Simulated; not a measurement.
Here is the system:

BaHfO3:
```xyz
5
Lattice="4.1774 0.0000 0.0000 0.0000 4.1774 0.0000 0.0000 0.0000 4.1774" Properties=species:S:1:pos:R:3 pbc="T T T"
Ba     0.0000     0.0000     0.0000
Hf     2.0887     2.0887     2.0887
O      0.0000     2.0887     2.0887
O      2.0887     2.0887     0.0000
O      2.0887     0.0000     2.0887
```

This is the r²SCAN-relaxed structure.

All from r²SCAN in a plane-wave PAW code, unless another level is named. Estimate the Bader charges.

Ba +1.58, Hf +2.68, O -1.42 e.

Space group Pm-3m (cubic perovskite). The r²SCAN relaxation kept the symmetry of its start. The run is not spin-polarised. Spin–orbit coupling is left out wherever it is not named.

Potentials: the earlier of the program's two PAW sets. The files were generated under PBE; for other functionals the program regenerates the frozen cores, and for LDA and PBEsol the local potential too.
